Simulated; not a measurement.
Relaxed-ion elastic tensor of SiRu (CsCl type, Pm-3m) in GPa (Voigt order), r²SCAN (plane waves, PAW); density 8.68 g/cm³, 12.36 Å³ per atom.

```
     1    2    3     4     5     6
-  ---  ---  ---  ----  ----  ----
1  548  146  146   0.0   0.0   0.0
2  146  548  146   0.0   0.0   0.0
3  146  146  548   0.0   0.0   0.0
4  0.0  0.0  0.0  84.3   0.0   0.0
5  0.0  0.0  0.0   0.0  84.3   0.0
6  0.0  0.0  0.0   0.0   0.0  84.3
```

Question: Is the crystal mechanically stable?

Answer: Yes: the smallest eigenvalue of C is 84.3 GPa.

Question: Work out the Voigt, Reuss and Hill averages.

Answer: K_V = 280, K_R = 280, K_H = 280; G_V = 131, G_R = 110, G_H = 120 GPa.

Question: Give Young's modulus, Poisson's ratio, Pugh's ratio and the universal anisotropy index.

Answer: E = 9KG/(3K + G) = 316 GPa; ν = 0.31; K/G = 2.33 (ductile by the Pugh limit of 1.75); A_U = 5G_V/G_R + K_V/K_R − 6 = 0.97.

Question: Estimate the sound speeds and the Debye temperature.

Answer: v_l = √((K + 4G/3)/ρ) = 7130 m/s, v_t = √(G/ρ) = 3720 m/s, mean 4170 m/s; Θ = (h/k)(3n/4πV)^(1/3) v_m = 537 K.

Question: Give the Zener ratio and Young's modulus along [100], [110] and [111].

Answer: A = 2C44/(C11 − C12) = 0.42; 1/E = S11 − 2(S11 − S12 − S44/2)Γ with Γ = 0, 1/4, 1/3 gives 487, 265, 230 GPa.

A made-up cell: these elements were put on the sites of a structure type; the Crystallography Open Database copy checked does not list it. Its standing as an ambient phase is unchecked. Symmetry was held in the r²SCAN relaxation; whether a distortion lowers the energy is not shown. No spin polarisation was allowed. As this level gives no gap, shear constants depend on the k-mesh and smearing (Fermi–Dirac, 0.1 eV here).

Potentials: the later of the program's two PAW sets.
